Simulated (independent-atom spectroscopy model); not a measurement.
## Angle-resolved photoemission from 0.7 nm MoSe₂ on SrTiO₃

Simulated: angle-resolved photoelectron peak ratio of a uniform film on a substrate, with effective attenuation lengths from TPP-2M inelastic mean free paths (nominal band gaps) corrected for elastic scattering by the single-scattering albedo, Dirac-Hartree-Slater cross sections, magic-angle geometry in the dipole approximation. Angles are from the surface normal. Film MoSe₂ (6.3 g/cm³) on SrTiO₃ (5.12 g/cm³), photon energy 1486.7 eV, peaks Mo 3p3/2 (film) and O 1s (substrate).

Attenuation lengths: 1.71 nm for the film peak in the film, 1.53 nm for the substrate peak in the film and 1.58 nm in the substrate.

The ratio is R = R∞·[1 − exp(−d/(L_f cos θ))]/exp(−d/(L_s cos θ)), with L_f and L_s the first two lengths and R∞ = 0.6586 the ratio of the bulk signals, which holds the third.

| emission angle (°) | film/substrate ratio |
| --- | --- |
| 0 | 0.350 |
| 10 | 0.357 |
| 20 | 0.379 |
| 30 | 0.422 |
| 40 | 0.497 |
| 45 | 0.554 |
| 50 | 0.634 |
| 55 | 0.748 |
